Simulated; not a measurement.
Mg2Si (antifluorite type, space group Fm-3m)

```yaml
crystal:
  lattice:
    - [0.00000, 3.16894, 3.16894]
    - [3.16894, 0.00000, 3.16894]
    - [3.16894, 3.16894, 0.00000]
  atoms:
    - { symbol: Si, position: [0.00000, 0.00000, 0.00000] }
    - { symbol: Mg, position: [0.25000, 0.25000, 0.25000] }
    - { symbol: Mg, position: [0.75000, 0.75000, 0.75000] }
```

Two-dimensional scan of atom 1 (Si, nearest neighbour Mg at 2.744 Å; its periodic images, 4.5 Å or more away, move with it): u runs along (1.000, 0.000, 0.000), v along (0.000, 0.000, 1.000) (Cartesian). Cell and other atoms are fixed.

Computed with r2SCAN (plane waves to 500 eV, PAW, scalar-relativistic). k mesh 7×7×7 (Γ-centred), Fermi-Dirac smearing 0.05 eV. Compression counts positive. Mg2Si was relaxed with its symmetry unable to fall.

Changes of P (GPa) from the point u = 0.000 Å, v = 0.000 Å when one coordinate moves alone (two changes are said to add if the coupling is within 5 % of the smaller one, nearly so within 20 %):

```
point                      change
-------------------------  ------
u = 0.000 Å, v = -0.410 Å    3.18
u = 0.000 Å, v = -0.205 Å    0.83
u = -0.410 Å, v = 0.000 Å    3.18
u = -0.205 Å, v = 0.000 Å    0.83
u = 0.205 Å, v = 0.000 Å     0.83
u = 0.410 Å, v = 0.000 Å     3.18
u = 0.000 Å, v = 0.205 Å     0.83
u = 0.000 Å, v = 0.410 Å     3.18
```

What is the change at u = 0.410 Å, v = 0.410 Å, where both move, and how far is it from the sum?

The sum of the single changes is 3.18 + (3.18) = 6.36; the calculation gives 6.95, so the coupling contributes 0.59 (under 20 % of the smaller single change, nearly additive).

(A displaced cell: forces are minus the slopes of the energy, force constants its curvatures, and phonons follow from these.)
